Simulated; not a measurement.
SnF4:
```cif
data_F4Sn
_chemical_formula_sum 'Sn1 F4'
_space_group_name_H-M_alt 'P 1'
_space_group_IT_number 1
_cell_length_a 5.28421
_cell_length_b 5.28421
_cell_length_c 5.28421
_cell_angle_alpha 133.631
_cell_angle_beta 133.631
_cell_angle_gamma 67.665
loop_
_space_group_symop_operation_xyz
  'x, y, z'
loop_
_atom_site_label
_atom_site_type_symbol
_atom_site_fract_x
_atom_site_fract_y
_atom_site_fract_z
_atom_site_occupancy
Sn1 Sn 0.00000 0.00000 0.00000 1
F1 F 0.21629 0.21629 0.00000 1
F2 F 0.78371 0.78371 0.00000 1
F3 F 0.50000 0.00000 0.50000 1
F4 F 0.00000 0.50000 0.50000 1
```

Relaxed with PBE.

### Question
Which orbitals make up the states near the band edges at the PBE level (PAW)?

### Answer
Top 1 eV of the valence band: F 2p 99 %. Bottom 1 eV of the conduction band: Sn 5s 54 %, F 2p 33 %, F 2s 8 %. Projections are on Löwdin-orthogonalised atomic valence shells; empty p or d shells of many metals are not among them.

### Question
Tabulate the density of states.

### Answer
States/eV per cell of 5 atoms, in 0.25 eV bins, energy from the valence-band maximum.

```tsv
E (eV)	total	F 2p	Sn 5s	Sn 5p
-7.45	0.00	0.00	0.00	0.00
-7.20	0.57	0.35	0.18	0.00
-6.95	0.88	0.55	0.27	0.01
-6.70	0.91	0.58	0.26	0.02
-6.45	0.95	0.61	0.26	0.03
-6.20	1.02	0.67	0.26	0.03
-5.95	1.33	0.87	0.33	0.04
-5.70	1.11	0.75	0.25	0.05
-5.45	0.64	0.46	0.10	0.05
-5.20	0.43	0.33	0.04	0.05
-4.95	0.68	0.55	0.01	0.11
-4.70	1.92	1.59	0.01	0.29
-4.45	1.07	0.89	0.01	0.14
-4.20	0.87	0.73	0.01	0.10
-3.95	0.73	0.62	0.01	0.08
-3.70	0.65	0.56	0.01	0.06
-3.45	0.83	0.70	0.04	0.06
-3.20	1.86	1.57	0.06	0.15
-2.95	4.35	3.82	0.06	0.31
-2.70	4.40	3.94	0.06	0.23
-2.45	5.31	4.84	0.06	0.25
-2.20	6.00	5.80	0.01	0.10
-1.95	8.47	8.33	0.02	0.04
-1.70	9.90	9.69	0.04	0.05
-1.45	6.93	6.68	0.06	0.07
-1.20	3.15	3.01	0.02	0.04
-0.95	6.11	5.97	0.00	0.08
-0.70	8.38	8.24	0.00	0.08
-0.45	7.27	7.18	0.00	0.04
-0.20	8.75	8.66	0.00	0.03
0.05	0.51	0.51	0.00	0.00
0.30	0.00	0.00	0.00	0.00
0.55	0.00	0.00	0.00	0.00
0.80	0.00	0.00	0.00	0.00
1.05	0.00	0.00	0.00	0.00
1.30	0.00	0.00	0.00	0.00
1.55	0.00	0.00	0.00	0.00
1.80	0.00	0.00	0.00	0.00
2.05	0.00	0.00	0.00	0.00
2.30	0.00	0.00	0.00	0.00
2.55	0.00	0.00	0.00	0.00
2.80	0.00	0.00	0.00	0.00
3.05	0.00	0.00	0.00	0.00
3.30	0.05	0.01	0.03	0.00
3.55	0.18	0.06	0.10	0.01
3.80	0.30	0.10	0.16	0.01
4.05	0.49	0.16	0.26	0.02
4.30	0.61	0.20	0.32	0.03
4.55	0.64	0.21	0.33	0.04
4.80	0.68	0.22	0.35	0.05
5.05	0.75	0.24	0.39	0.05
5.30	0.91	0.30	0.48	0.06
5.55	1.20	0.40	0.65	0.07
5.80	0.69	0.22	0.36	0.06
6.05	0.49	0.16	0.25	0.05
6.30	0.37	0.12	0.19	0.04
6.55	0.28	0.09	0.15	0.03
6.80	0.22	0.07	0.11	0.02
7.05	0.14	0.05	0.08	0.01
7.30	0.00	0.00	0.00	0.00
7.55	0.00	0.00	0.00	0.00
7.80	0.00	0.00	0.00	0.00
8.05	0.00	0.00	0.00	0.00
```

Space group I4/mmm. The workflow started from an entry of the Crystallography Open Database (COD). Its standing as an ambient phase is unchecked. The PBE relaxation kept the symmetry of its start; whether a distortion lowers the energy is not shown. The volume lies over 15 % above that of the usual cell of this phase: another minimum, or an error of the functional. A crystal of weakly bound layers computed without a dispersion correction: the cell and the soft elastic constants depend strongly on that. Scalar-relativistic: spin–orbit coupling is off unless named, which matters more the heavier the elements.

Potentials: the later of the program's two PAW sets.
